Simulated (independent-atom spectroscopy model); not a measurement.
**X-ray reflectivity of WS₂ / Al₂O₃**

Simulated: specular X-ray reflectivity by Parratt recursion with Névot-Croce roughness and Henke factors; no beam divergence or background; θ is the grazing angle of incidence, not 2θ. Photon energy 6930.3 eV; layers from the top.

```
layer  density (g/cm³)  thickness (nm)  roughness of its top (nm)
  WS₂             7.38            3.39                       0.65
Al₂O₃             3.95       substrate                       0.82
```

(θ (°), log₁₀ R): (0.100, -0.02), (0.150, -0.03), (0.200, -0.04), (0.250, -0.06), (0.300, -0.08), (0.350, -0.47), (0.400, -0.83), (0.450, -1.06), (0.500, -1.24), (0.550, -1.40), (0.600, -1.55), (0.650, -1.69), (0.700, -1.83), (0.750, -1.97), (0.800, -2.11), (0.850, -2.25), (0.900, -2.38), (0.950, -2.53), (1.000, -2.67), (1.050, -2.82), (1.100, -2.97), (1.150, -3.13), (1.200, -3.29), (1.250, -3.45), (1.300, -3.61), (1.350, -3.77), (1.400, -3.93), (1.450, -4.07), (1.500, -4.21), (1.550, -4.32), (1.600, -4.42), (1.650, -4.51), (1.700, -4.58), (1.750, -4.64), (1.800, -4.70), (1.850, -4.76), (1.900, -4.82), (1.950, -4.88), (2.000, -4.95), (2.050, -5.02)

The reflectivity stays below one half from 0.35° on. Away from its ends the grid shows no minima deeper than 0.02 in log₁₀ R, and log₁₀ R is -5.0 at 2.05°.
